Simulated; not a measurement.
With plane-wave PAW r²SCAN, YP in the rock salt structure (Fm-3m) relaxes to a = 5.683 Å. Y has 6 nearest neighbours from 2.84 Å (octahedral); P has 6 nearest neighbours from 2.84 Å (octahedral). Its formation energy from the elements is -1893 meV/atom, with no fitted shifts.

Electronic character: metallic (no gap).

The workflow started from a Materials Project entry (that database holds measured and hypothetical structures alike); the Crystallography Open Database files this formula in space group No. 225, but the cells were not matched. Its standing as an ambient phase is unchecked. Symmetry was held in the r²SCAN relaxation; whether a distortion lowers the energy is not shown. The run is not spin-polarised. The references are the lowest solids computed at this level, not always the standard phases. Spin–orbit coupling is left out wherever it is not named.

Potentials: the later of the program's two PAW sets.
